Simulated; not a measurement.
MgF₂ in space group Pa-3 (No. 205; Mg on 4a, F on 8c), PBEsol (plane waves, PAW): ε∞ = 2.15, cell volume 121.58 Å³. Infrared-active transverse modes:

```json
[
 {"ω_TO (cm⁻¹)": "116.9", "oscillator strength S_xx (e²/amu)": "0.1470"},
 {"ω_TO (cm⁻¹)": "275.0", "oscillator strength S_xx (e²/amu)": "0.08850"},
 {"ω_TO (cm⁻¹)": "350.6", "oscillator strength S_xx (e²/amu)": "0.6460"},
 {"ω_TO (cm⁻¹)": "410.4", "oscillator strength S_xx (e²/amu)": "0.2044"},
 {"ω_TO (cm⁻¹)": "452.4", "oscillator strength S_xx (e²/amu)": "0.07601"}
]
```

Compute the static dielectric constant.

Each mode adds (4.921e7/V) S/ω²: 4.35, 0.47, 2.13, 0.49, 0.15. So ε0 = 9.74.

The workflow started from a Materials Project entry (that database holds measured and hypothetical structures alike); the Crystallography Open Database copy checked does not list it. It is not the phase usual at ambient conditions (space group No. 136). Symmetry was held in the PBEsol relaxation; its stability against distortions is not shown here.

Potentials: the later of the program's two PAW sets.
